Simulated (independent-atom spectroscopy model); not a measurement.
Model calculation of the refractive index n = 1 − δ + i β from Henke atomic scattering factors, independent atoms; the tables cover 30 eV to 30 keV.

The intended calculation: CeAu₆, density 15.755 g/cm³, photon energy 2984.3 eV.

Task: This was typed. What does the program do?

```yaml
formula: Ce6Au
density: 15.755   # g/cm3
photon_energy: 2984.3   # eV
```

Result: It runs and returns δ = 2.714e-04, β = 6.486e-05. The atom counts were typed in reverse order, Ce₆Au for CeAu₆. The sound input gives δ = 2.331e-04 and β = 1.055e-04.
